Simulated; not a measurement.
VO2:
```yaml
crystal:
  lattice:
    - [4.58428, 0.00000, 0.00000]
    - [0.00000, 4.58428, 0.00000]
    - [0.00000, 0.00000, 2.83851]
  atoms:
    - { symbol: V, position: [0.00000, 0.00000, 0.00000] }
    - { symbol: V, position: [0.50000, 0.50000, 0.50000] }
    - { symbol: O, position: [0.30003, 0.30003, 0.00000] }
    - { symbol: O, position: [0.69997, 0.69997, 0.00000] }
    - { symbol: O, position: [0.19997, 0.80003, 0.50000] }
    - { symbol: O, position: [0.80003, 0.19997, 0.50000] }
```

Relaxed with PBE. The run started spin-polarised and ended ferromagnetic, with a total moment of -2.0 μB per cell (↓ is the majority spin). Special points in fractions of this cell's reciprocal vectors: Γ (0.000, 0.000, 0.000); X (0.000, 0.500, 0.000); M (0.500, 0.500, 0.000); Z (0.000, 0.000, 0.500); R (0.000, 0.500, 0.500); A (0.500, 0.500, 0.500).

### Question
List the band energies nearest the Fermi level at these points for DFT-PBE with PAW potentials.

### Answer
In eV from the Fermi level; about four levels below and three above (degenerate sets whole), none deeper than 8.9 eV; points with the same levels are listed once.

| k | below | above |
|---|---|---|
| Γ ↑ | -2.12 -2.01 -2.01 -1.53 | 0.19 0.24 0.83 |
| X ↑ | -3.06 -3.06 -2.26 -2.26 | 0.79 0.79 1.49 1.49 |
| M ↑ | -2.80 -2.80 -2.75 -2.75 | 0.15 0.15 0.97 0.97 |
| Z ↑ | -3.87 -3.87 -3.09 -3.09 | 1.37 1.37 1.75 1.75 |
| R ↑ | -3.60 -3.60 -2.59 -2.59 | 0.34 0.34 1.74 1.74 |
| A ↑ | -2.86 -2.86 -2.26 -2.26 | 1.05 1.05 1.48 1.48 |
| Γ ↓ | -0.78 -0.33 -0.33 -0.22 | 1.78 1.89 4.04 4.04 |
| X ↓ | -2.19 -2.19 -0.32 -0.32 | 0.27 0.27 0.98 0.98 |
| M ↓ | -0.98 -0.98 -0.32 -0.32 | 1.37 1.37 3.22 3.22 |
| Z ↓ | -3.95 -3.95 -3.13 -3.13 | 0.38 0.38 0.56 0.56 |
| R ↓ | -2.49 -2.49 -0.84 -0.84 | 0.55 0.55 1.28 1.28 |
| A ↓ | -2.93 -2.93 -2.24 -2.24 | 0.07 0.07 0.44 0.44 |

Space group P4_2/mnm (rutile). This is a known high-temperature phase of the composition, computed here at zero pressure and temperature. Symmetry was held in the PBE relaxation; its stability against distortions is not shown here. The final state is ferromagnetic, chosen from 5 collinear starts compared on coarse meshes (ties went to the first, and starts can fall back to one state), not a proven ground state. No Hubbard U is applied. The compound may be a true metal, but semilocal functionals without U, or a wrong spin order, can also close a gap.

Potentials: the earlier of the program's two PAW sets.
